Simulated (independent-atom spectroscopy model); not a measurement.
Photoelectron survey of YbSi₂Au₂

Material: YbSi₂Au₂, density 11.213 g/cm³ (from a cell in the Crystallography Open Database). Simulated without chemical shifts from Dirac-Slater cross sections, dipole angular factors and TPP-2M paths; analyser transmission is flat. The TPP-2M gap parameter is set to 0, which shortens the paths if the solid is an insulator. Listed are full shells bound by more than 14 eV, with kinetic energy above 150 eV and area above 1 % of the strongest (a doublet is listed only if both partners pass the cuts on binding and kinetic energy, and then whole if its stronger partner passes 1 %); Auger lines and the 2s levels of N, O and F are left out, and shallow levels are bands in real solids.

Conditions: photon energy 1486.7 eV, 54.7° between source and analyser.

| binding energy (eV) | assignment | relative intensity |
| --- | --- | --- |
| 24.1 | Yb 5p3/2 | 3.0 |
| 30.3 | Yb 5p1/2 | 1.4 |
| 52.0 | Yb 5s | 1.5 |
| 57.2 | Au 5p3/2 | 11.0 |
| 74.2 | Au 5p1/2 | 4.6 |
| 83.9 | Au 4f7/2 | 93.5 |
| 87.6 | Au 4f5/2 | 73.4 |
| 99.2 | Si 2p3/2 | 5.2 |
| 99.8 | Si 2p1/2 | 2.7 |
| 107.2 | Au 5s | 4.6 |
| 149.7 | Si 2s | 9.1 |
| 182.4 | Yb 4d5/2 | 37.6 |
| 191.2 | Yb 4d3/2 | 26.0 |
| 335.1 | Au 4d5/2 | 100.0 |
| 339.7 | Yb 4p3/2 | 19.7 |
| 353.2 | Au 4d3/2 | 67.7 |
| 388.7 | Yb 4p1/2 | 8.2 |
| 480.5 | Yb 4s | 6.6 |
| 546.3 | Au 4p3/2 | 43.7 |
| 642.7 | Au 4p1/2 | 14.6 |
| 762.1 | Au 4s | 11.9 |

Question: How do the shares of the listed intensity compare with the atomic fractions?

Answer: Au: 77.8 % of the intensity, 40.0 % of the atoms; Yb: 19.1 % of the intensity, 20.0 % of the atoms; Si: 3.1 % of the intensity, 40.0 % of the atoms. Subshell cross sections and mean free paths differ from peak to peak.
